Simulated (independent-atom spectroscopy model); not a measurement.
**MgCr₄FeO₈: X-ray fluorescence**

Material: MgCr₄FeO₈, density 4.475 g/cm³ (from a DFT-relaxed cell). Simulated primary fluorescence of a thick homogeneous sample (Sherman equation, xraylib cascade cross sections); no secondary enhancement or detector response. Only a fixed set of main lines is modelled (Kα, Kβ; from Sc Lℓ, Lη, Lα, Lβ1-4,6,15, Lγ1-3; from Gd Mα and Mβ, which are rough), and Siegbahn partners within 80 eV are merged at their weighted mean. Lines under 1 keV or 0.3 % are left out.

Input settings:

```yaml
task: "xrf"
elements: ["Mg", "Cr", "Fe", "O"]
counts: [1, 4, 1, 8]
density: 4.475   # g/cm^3
photon_energy: 17.479   # keV
incidence_angle: 60   # deg
take_off_angle: 40   # deg
```

Conditions: 17.479 keV photons, incidence 60°, take-off 40° from the surface.

| energy (keV) | assignment | relative intensity | depth (μm) |
| --- | --- | --- | --- |
| 5.412 | Cr Kα1,2 | 100.0 | 15 |
| 5.947 | Cr Kβ1,3 | 16.0 | 19 |
| 6.400 | Fe Kα1,2 | 13.5 | 5.1 |
| 7.058 | Fe Kβ1,3 | 2.3 | 6.4 |

The depth is the 1/e sampling depth of each line in this geometry.

No peak is listed for Mg, O: its lines are not excited, lie outside the range or fall under the cut.
